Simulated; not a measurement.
AlN, first-principles data

AlN:
```cif
data_AlN
_chemical_formula_sum 'Al1 N1'
_space_group_name_H-M_alt 'P 1'
_space_group_IT_number 1
_cell_length_a 2.59339
_cell_length_b 2.59339
_cell_length_c 2.59339
_cell_angle_alpha 90.000
_cell_angle_beta 90.000
_cell_angle_gamma 90.000
loop_
_space_group_symop_operation_xyz
  'x, y, z'
loop_
_atom_site_label
_atom_site_type_symbol
_atom_site_fract_x
_atom_site_fract_y
_atom_site_fract_z
_atom_site_occupancy
Al1 Al 0.00000 0.00000 0.00000 1
N1 N 0.50000 0.50000 0.50000 1
```

Space group Pm-3m (No. 221), CsCl type; conventional cell a = 2.593 Å, b = 2.593 Å, c = 2.593 Å, α = 90.00°, β = 90.00°, γ = 90.00°.

Method: PBEsol in a plane-wave PAW code. The cell and atoms are relaxed at this level. Other levels are named where they apply.

Cell and energy:

```json
{
 "volume_per_atom": "8.72 Å³",
 "density": "3.90 g/cm³",
 "Formation energy from the elements (no fitted shifts)": "0.20 eV/atom"
}
```

Electronic structure:

```json
{
 "electronic_character": "metallic (no gap)",
 "Density of states at the Fermi level": "0.25 states/eV per atom (mean over ±0.08 eV)"
}
```

Mechanics:

```json
{
  "Bulk modulus (Birch–Murnaghan fit)": "203 GPa",
  "Pressure derivative B′": "4.2",
  "Elastic constants (relaxed ions, GPa)": "C11 = 654, C12 = -21.9, C44 = -134",
  "mechanical_stability": "unstable (C has a negative eigenvalue)"
}
```

Phonons:

```json
{
  "zone_centre_stability": "unstable, softest mode 265i cm⁻¹"
}
```

The cell is a constructed one: a structure type filled with these elements; neither database checked (COD, Materials Project) lists it. It is not the phase usual at ambient conditions (space group No. 186, 216). The PBEsol relaxation kept the symmetry of its start. As this level gives no gap, shear constants depend on the k-mesh and smearing (Fermi–Dirac, 0.1 eV here). As this level gives no gap, phonon frequencies hold no LO–TO term and depend on the k-mesh and smearing (Fermi–Dirac, 0.1 eV here). The references are the lowest solids computed at this level, not always the standard phases (solids in place of the gases).

Potentials: the earlier of the program's two PAW sets. The files were generated under PBE; for other functionals the program regenerates the frozen cores, and for LDA and PBEsol the local potential too.
